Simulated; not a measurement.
Ta₂F₂N:
```
CELL_PARAMETERS angstrom
      2.95569     0.00000     0.00000
     -1.47785     2.55971     0.00000
      0.00000     0.00000    38.00000
ATOMIC_POSITIONS crystal
  F  0.00000 0.00000 0.42484
  Ta 0.66667 0.33333 0.46422
  N  0.00000 0.00000 0.50000
  Ta 0.33333 0.66667 0.53578
  F  0.00000 0.00000 0.57516
```
The layer is periodic in x and y and isolated along z.

Relaxed with PBE.

Question: All from the unnamed program at the PBE level (PAW), unless another level is named. Give the electronic character.

Answer: metallic.

Question: Next, the gap with spin–orbit coupling?

Answer: none.

Question: Give the work function.

Answer: 3.93 eV.

Space group P-3m1 (M2XT2 MXene (hcp sites)-type). The layer was typed in or built on a layer type; whether it exists free-standing was not checked. The cell was relaxed with PBE under the symmetry of its start; its stability against distortions is not shown here. The workflow began spin-polarised and lost its moments. Spin–orbit coupling is left out wherever it is not named.

Potentials: the later of the program's two PAW sets.
